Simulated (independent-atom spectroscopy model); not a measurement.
Calculated for a thin film: kinematic factor at the mean atomic weight, Rutherford cross section in the laboratory frame with L'Ecuyer screening, area = atoms × cross section. Energy loss, isotope splitting and nuclear resonances are left out, resolution is ideal, and atoms about as light as the ion give no peak. Conditions: 3 MeV ⁷Li ions, scattering angle 170°.

Question: Which composition gives this spectrum?

```
energy (keV)  relative intensity
        2492               100.0
        2591                50.0
```

In this model the signal per atom, relative to the largest, is 0.667 for the peak at 2492, 1.00 for the peak at 2591.

A. Sm₃Os
B. SmOs₂
C. Sm₂Os₃
D. Sm₂Os

Answer: A. Assignments: 2492 Sm, 2591 Os. Intensity over signal per atom gives Sm 100.0/0.667 ≈ 150, Os 50.0/1.00 ≈ 50, in the ratio 3 : 1.
